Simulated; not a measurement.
NaH:
```cif
data_H4Na4
_chemical_formula_sum 'Na4 H4'
_space_group_name_H-M_alt 'Fm-3m'
_space_group_IT_number 225
_space_group_name_Hall '-F 4 2 3'
_cell_length_a 4.79138
_cell_length_b 4.79138
_cell_length_c 4.79138
_cell_angle_alpha 90.000
_cell_angle_beta 90.000
_cell_angle_gamma 90.000
loop_
_atom_site_label
_atom_site_type_symbol
_atom_site_symmetry_multiplicity
_atom_site_Wyckoff_symbol
_atom_site_fract_x
_atom_site_fract_y
_atom_site_fract_z
_atom_site_occupancy
Na1 Na 4 a 0.00000 0.00000 0.00000 1
H1 H 4 b 0.50000 0.50000 0.50000 1
```
(The calculation used a cell of 2 atoms; values per cell refer to that cell.)

Relaxed with PBEsol.

Task: Decompose the optical modes at the zone centre into irreducible representations, and say which are infrared and Raman allowed.

Result: Point group m-3m: Γ_opt = T1u. Infrared: T1u. Raman: none.

Task: Assign frequencies (DFPT, DFT-PBEsol with PAW potentials; without the LO–TO term).

Result: T1u 519 cm⁻¹.

The PBEsol relaxation kept the symmetry of its start; of distortions, only those at the zone centre were tested.

Potentials: the later of the program's two PAW sets.
